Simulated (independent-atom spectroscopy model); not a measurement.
# Ion backscattering of Nb₂AlC

Material: Nb₂AlC, density 6.343 g/cm³ (from a DFT-relaxed cell). Calculated for a thin film: kinematic factor at the mean atomic weight, Rutherford cross section in the laboratory frame with L'Ecuyer screening, area = atoms × cross section. Energy loss, isotope splitting and nuclear resonances are left out, resolution is ideal, and atoms about as light as the ion give no peak.

Input settings:

```yaml
task: "rbs"
elements: ["Nb", "Al", "C"]
counts: [2, 1, 1]
density: 6.343   # g/cm^3
ion: "He"
ion_energy: 2.3   # MeV
scattering_angle: 150   # deg
```

Conditions: 2.3 MeV ⁴He ions, scattering angle 150°.

| energy (keV) | assignment | relative intensity | kinematic factor | cross section (b/sr) |
| --- | --- | --- | --- | --- |
| 629 | C | 0.88 | 0.2736 | 0.0329 |
| 1316 | Al | 4.9 | 0.5724 | 0.183 |
| 1958 | Nb | 100.0 | 0.8514 | 1.87 |
